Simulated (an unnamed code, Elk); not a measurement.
Core-level binding energy of Zn in elemental Zn

```xyz
2
Lattice="2.7851 0.0000 0.0000 -1.3925 2.4119 0.0000 0.0000 0.0000 4.5118" Properties=species:S:1:pos:R:3 pbc="T T T"
Zn    0.0000    1.6080    1.1280
Zn    1.3925    0.8040    3.3839
```

The cell is held at a set volume and isn't relaxed, so it needn't be at zero pressure.

Computed with Elk 11.2.3 (with local patches); functional PBEsol, scalar-relativistic. Settings: a Γ-centred 11×11×6 k mesh, Fermi–Dirac smearing of 0.082 eV, R·Kmax = 7, lmax = 8, sphere radii Zn 2.48 bohr, no spin polarisation. Methods: all-electron APW+lo with Dirac cores.

Elk's basis wasn't converged run by run.

Part or all of an electron is taken from a core state of atom 1 (Zn) and put into the lowest empty bands, so the cell stays neutral. The hole repeats at 2.8 Å and is shared by both spins, which makes its energy higher than that of a spin-polarised hole, most of all for deep s shells.

PAW puts the pressure of this cell at -6.30 GPa.

| hole | ground-state level below the Fermi level (eV) | ΔE per electron (eV) | level below the new Fermi level (eV) | valence charge drawn into the sphere (e) |
| --- | --- | --- | --- | --- |
| 0.25 in 2p3/2 | 992.70 | 999.27 | 1005.92 | ? |
| 0.50 in 2p3/2 | 992.70 | 1005.79 | 1019.08 | 0.400 |
| 1.00 in 2p3/2 | 992.70 | 1019.17 | 1046.38 | 0.784 |

(1) Give the missing entry: row "0.25 in 2p3/2", column "valence charge drawn into the sphere (e)".

(2) Which two entries should agree by Slater's transition-state argument, and do they?

(3) What does the unnamed code give on PAW files with a hole dataset, in the same cell and mesh (cutoff 420 eV, files made under PBE, valence with spin)?

(4) Replace the atom by Ga (the equivalent core). How alike is the screening?

## Answers

(1) 0.202.

(2) The level at half a hole and the energy of the whole hole: 1019.08 against 1019.17 eV, a difference of -0.09 eV. The whole hole costs 26.5 eV more than the depth of the ground-state level.

(3) 2s 1173.02 eV, 1s 9655.99 eV, 2p 1025.21 eV. For p, d and f shells these are weighted means of the spin–orbit lines, which lie above the line of higher j. The two programs treat the hole's spin and the core's relativity in different ways, so their absolute values needn't agree.

(4) The sphere gains 0.832 e over the ground state, against 0.784 e of valence charge with the whole hole.

Wall times with 2 atoms in the input: unnamed code (2 runs), 6.3 to 11 s each. They ran on one thread of Intel Xeon 6975P-C (Granite Rapids). The hosts were shared, so the times are rough. The unnamed code was a development build.
